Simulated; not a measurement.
A generated cell, not matched to a known phase here, of Si$_{3}$Ge$_{5}$: Cm (No. 8), mS16; a = 13.224 Å, b = 3.988 Å, c = 6.902 Å, α = γ = 90.00°, β = 100.01°. Calculation: PBE (plane waves to 420 eV, PAW, scalar-relativistic). Element references, the lowest calculated here: Si (Fd-3m), Ge (Fd-3m).

### Question
Predict the formation energy of this Cm form of Si3Ge5 from the elements from PBE.

### Answer
0.02 eV/atom.

### Question
How does this cell stand against the other phases calculated?

### Answer
It lies 0.02 eV/atom above their hull: Si3Ge5 → 5 Ge + 3 Si (Ge Fd-3m, Si Fd-3m) releases that much. A lower structure of this composition may exist.

This is the hull of the energies calculated here, no anion corrections; phases that were not calculated are missing from it. Values are rounded to 0.01 eV/atom. Not shown to be the ambient phase of their composition (a lower form may be missing, and a cell relaxed within its start's symmetry can be a saddle point): Si3Ge5 (Cm). The compounds carry no spin polarisation.
